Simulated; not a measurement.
BiF3-type CmPb3

Computed with an electronic-structure code (plane waves, PAW, 420 eV cutoff): PBEsol, scalar-relativistic, collinear spin, 8×8×8 k-mesh, Gaussian smearing of 0.05 eV. The datasets are the program's generated set soft_2.

```xyz
4
Lattice="0.0000 3.8917 3.8917 3.8917 0.0000 3.8917 3.8917 3.8917 0.0000" Properties=species:S:1:pos:R:3 pbc="T T T"
Cm    0.0000    0.0000    0.0000
Pb    3.8917    3.8917    3.8917
Pb    1.9458    1.9458    1.9458
Pb    5.8375    5.8375    5.8375
```

The start was a prototype's sites filled with these elements, not a measured cell.

Magnetic state: ferromagnetic, site spin moments Cm 6.73 μB.

Cell and atoms are those of this level's equilibrium.

Path: Γ–X–U | K–Γ–L–W–X, with Γ = (0.000, 0.000, 0.000), X = (0.500, 0.000, 0.500), U = (0.625, 0.250, 0.625), K = (0.375, 0.375, 0.750), L = (0.500, 0.500, 0.500), W = (0.500, 0.250, 0.750) in reciprocal vectors of the calculation's cell.

Bands as a text map, energy in eV from the Fermi level (dashes), each leg drawn with the same width, + spin up, o spin down, # both:
```
  5.57 |  #++  ooo########o ++     oo+    ++##ooo###oooo
  5.14 |  +  +o+++#oo oo####oo    o      ooo#++++++##+++
  4.71 | o  o   ooo###++### +    o+++oooooo##oooooo##o  
  4.29 | +   o+###+++o##+#o+ +o o+   #   +++ o    ++++##
  3.86 |o  o++o#######ooo +o   o    oo#+++++++++++  oo##
  3.43 |+  +  #+         +o#o +++  o + oooo   #oo###++ +
  3.00 |ooo  o# +++++++++ ++ oooooo # ++++ oooo##o ++++ 
  2.57 |+#o  + oooooo      o###+#+ +     o#+++#+++#ooooo
  2.14 |  +ooo######ooooooo###+ +o#o  ooo++++#++++++####
  1.71 |o#o##oo++++ +#######++oooo++oo+++ ooo+    +#++++
  1.29 | +oo###++++++++++++#o#   +o +ooooooo# ooooo ++++
  0.86 |####o#+ooooooo###o#######o#oo########oooo ##oooo
  0.43 |ooooo#######oooooooo#ooooo#ooooooooo############
  0.00 |--+##o-----#####o---#+---+o##o+++###o------o#---
 -0.43 |++o           oo##oo o+++o   #ooo########oo+    
 -0.86 |o# #         o## #++  ooo####            ##     
 -1.29 | o##        #+    #  #o                 # +#    
 -1.71 |  # #o    o#      o##      ##o     +#####   #   
 -2.14 |o#   +ooo#+        ###ooo##  +##oo###    #   #oo
 -2.57 |++#   +++        #####+++++###oo##+       ##+ ++
 -3.00 |+++##############+#++++++++++++++##+++++++++####
 -3.43 |++++++++####++++##++++++++++     ++#+    ++++##+
 -3.86 |         +++####++                 +o      o#+  
 -4.29 |                                    +#ooo##+    
 -4.71 |                                      +++       
 -5.14 |                                                
 -5.57 |                                                
 -6.00 |###                  #####                      
        Γ      X      UK       Γ       L       W       X
```

Task: By these bands, is it a metal or an insulator, and if it has a gap, where are the band edges on this path?

Result: A metal: bands cross the Fermi level.

Without a U the 5f levels of Cm lie too near the Fermi level, so their share of the states there, and what hangs on it, is overstated. No spin–orbit coupling, a notable omission for heavy elements. The run wasn't fully tested for a lower electronic state. Site moments are of spin, integrated over atomic spheres. No antiparallel order was tried.

Timing: the run behind this (4 atoms in its input, 2 SCF iterations) took 26 s of wall time on 4 threads (processor not recorded). The program was a development build.
